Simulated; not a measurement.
TiPbO$_{3}$ (tetragonal-perovskite type, space group P4mm)

```yaml
crystal:
  lattice:
    - [3.85890, 0.00000, 0.00000]
    - [0.00000, 3.85890, 0.00000]
    - [0.00000, 0.00000, 4.26915]
  atoms:
    - { symbol: Ti, position: [0.50000, 0.50000, 0.46630] }
    - { symbol: Pb, position: [0.00000, 0.00000, 0.00664] }
    - { symbol: O, position: [0.50000, 0.50000, 0.87880] }
    - { symbol: O, position: [0.50000, 0.00000, 0.37713] }
    - { symbol: O, position: [0.00000, 0.50000, 0.37713] }
```

The relaxed cell is deformed in two ways at once: its volume V is scaled, and at that volume it is stretched along z (the c axis of the conventional cell) so that c/a changes. Fractional atomic positions are held.

Calculation: PBEsol (plane waves to 420 eV, PAW, scalar-relativistic). k mesh 9×9×8 (Γ-centred), Fermi-Dirac smearing 0.05 eV. Stress and pressure are positive under compression. Points where atoms come too close for the PAW data are left out (x in tables, blank in figures). As the atoms are clamped, bonds stretch with the cell, which overstates energies and stresses. Spin-orbit coupling is left out, though Pb is heavy. The PAW data are the program's earlier set. TiPbO3 is run without spin polarisation. TiPbO3 was relaxed with its symmetry unable to fall.

At one point of the scan the stress tensor (GPa) is:

```
    2.3      0.0      0.0
    0.0      2.3      0.0
    0.0      0.0     -3.5
```

Which point is it?
A. V/V₀ = 1.020, (c/a)/(c/a)₀ = 1.020
B. V/V₀ = 0.980, (c/a)/(c/a)₀ = 1.040
C. V/V₀ = 1.000, (c/a)/(c/a)₀ = 1.020
D. V/V₀ = 1.000, (c/a)/(c/a)₀ = 1.040

D, V/V₀ = 1.000, (c/a)/(c/a)₀ = 1.040

(Under strain, the slope of the energy per volume gives the stress and its curvature an elastic modulus.)
